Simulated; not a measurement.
W$_{2}$ZrC$_{2}$O$_{2}$:
```
CELL_PARAMETERS angstrom
      3.02272     0.00000     0.00000
     -1.51136     2.61775     0.00000
      0.00000     0.00000    42.00000
ATOMIC_POSITIONS crystal
  O  0.66667 0.33333 0.40675
  W  0.33333 0.66667 0.43521
  C  0.66667 0.33333 0.46520
  Zr 0.00000 0.00000 0.50000
  C  0.33333 0.66667 0.53480
  W  0.66667 0.33333 0.56479
  O  0.33333 0.66667 0.59325
```
The layer is periodic in x and y and isolated along z.

Relaxed with PBE.

Problem. Decompose the optical modes at Γ and say which are infrared and Raman allowed.

Solution. Point group -3m: 3A1g + 3A2u + 3Eg + 3Eu. Infrared: A2u, Eu. Raman: A1g, Eg.

Problem. Assign frequencies (DFPT, PBE (plane waves, PAW)).

Solution. Eg 77, Eu 125, A1g 126, A2u 280, Eg 402, Eu 403, A1g 608, A2u 608, Eu 634, Eg 663, A2u 755, A1g 762 cm⁻¹.

Space group P-3m1 (ordered double-metal MXene-type). The layer was typed in or built on a layer type; whether it exists free-standing was not checked. The PBE relaxation kept the symmetry of its start; whether a distortion lowers the energy is not shown. The run is not spin-polarised. No Hubbard U is applied. A small band overlap can be real or an error of a semilocal functional. As this level gives no gap, phonon frequencies hold no LO–TO term and depend on the k-mesh and smearing (Fermi–Dirac, 0.1 eV here). Spin–orbit coupling is left out wherever it is not named.

Potentials: the later of the program's two PAW sets.
